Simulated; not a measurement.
## Stress against strain in YTe

```
CELL_PARAMETERS angstrom
0.00000 3.04750 3.04750
3.04750 0.00000 3.04750
3.04750 3.04750 0.00000
ATOMIC_POSITIONS crystal
Y 0.00000 0.00000 0.00000
Te 0.50000 0.50000 0.50000
```

Atoms are numbered in the order listed.

The cell is COD entry 9008769, as deposited and not checked against the literature; nothing was relaxed.

Spin polarisation is left out, and whether a magnetic state lies lower isn't shown here.

Spin–orbit coupling is left out, though it moves levels of the heavy atoms by tenths of an eV or more.

All numbers below come from DFT, PBEsol, all-electron LAPW, scalar-relativistic.

Settings: a Γ-centred 12×12×12 k mesh, Fermi–Dirac smearing of 0.05 eV, basis error target 0.5 meV/atom, no spin polarisation.

The strain is applied along the Cartesian axes of the cell as listed (γ is the engineering shear, twice εxy = εyz = εzx). Fractional coordinates are held (clamped ions).

σ is the change of stress from the unstrained cell, whose pressure is -0.50 GPa (positive in compression); in σ tension is positive, so slopes are stress–strain coefficients at that pressure. In a metal the k mesh adds noise.

Only quantities that a quadratic follows smoothly over the whole series are listed; rougher ones are left out.

| γ | σxy (GPa) |
| --- | --- |
| -0.0200 | -0.21 |
| -0.0100 | -0.11 |
| 0.0000 | 0.00 |
| 0.0200 | 0.18 |

Fit the series and read off the stiffness at zero strain.

Least-squares fits y = p0 + p1 x + p2 x² to the rows give σxy (GPa): p1 = 9.81, p2 = -30. So C44 (clamped ions) = 10 GPa.

One run, at γ = 0.0100, is withheld. Predict its row.

The fits give 0.09; the run gave 0.10.

Time and hardware: 5 timed runs behind this (inputs of 2 atoms) took 28 to 29 s of wall time each (median 28 s), on one thread of Intel Xeon 6975P-C (Granite Rapids) or Intel Xeon Platinum 8488C (Sapphire Rapids). Launch command: `dft run input.yaml --threads 1 --pin off --max-ram 3072MiB --backend cpu --events-out ev --progress --plain --runs-dir out`. The hosts were shared, so the times are rough. The program was a development build.
